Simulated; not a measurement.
MoN (rock salt)

```cif
data_Mo4N4
_chemical_formula_sum 'N4 Mo4'
_space_group_name_H-M_alt 'Fm-3m'
_space_group_IT_number 225
_space_group_name_Hall '-F 4 2 3'
_cell_length_a 4.29272
_cell_length_b 4.29272
_cell_length_c 4.29272
_cell_angle_alpha 90.000
_cell_angle_beta 90.000
_cell_angle_gamma 90.000
loop_
_atom_site_label
_atom_site_type_symbol
_atom_site_symmetry_multiplicity
_atom_site_Wyckoff_symbol
_atom_site_fract_x
_atom_site_fract_y
_atom_site_fract_z
_atom_site_occupancy
N1 N 4 a 0.00000 0.00000 0.00000 1
Mo1 Mo 4 b 0.50000 0.50000 0.50000 1
```
(The calculation used a cell of 2 atoms; values per cell refer to that cell.)

Equation-of-state scan: isotropic scaling of the cell above, V₀ being its volume. Symmetry pins the atoms to their sites.

All values below come from PBEsol (plane waves to 420 eV, PAW, scalar-relativistic). k mesh 19×19×19 (Γ-centred), Fermi-Dirac smearing 0.05 eV. E stands for the smeared free energy. MoN is run without spin polarisation. MoN was placed on the rocksalt prototype; in this space group it isn't among the measured cells at hand, so whether it has been observed is unchecked; the measured ambient cells at hand have space group No. 186. MoN was relaxed with its symmetry unable to fall. ΔE is measured from the relaxed starting cell. The last digit holds for this mesh only.

```csv
V (Å³/atom),ΔE (meV/atom)
8.899,133.9
9.064,89.9
9.229,55.7
9.394,30.3
9.558,13.1
9.723,3.2
9.888,0.0
10.053,3.0
10.218,11.6
10.382,25.3
10.547,43.7
10.712,66.3
10.877,92.8
```

Problem. What is the fitted pressure derivative B₀′?

Solution. 4.5.

Problem. What bulk modulus B₀ follows from a third-order Birch-Murnaghan fit?

Solution. 358 GPa. Check by three points about V = 9.888 Å³/atom, step 0.330: d²E/dV² ≈ (13 − 2·0 + 12) meV / 0.330² = 0.230 eV/Å⁶, and V·d²E/dV² × 160.2 = 365 GPa.

(Under strain, the slope of the energy per volume gives the stress and its curvature an elastic modulus.)
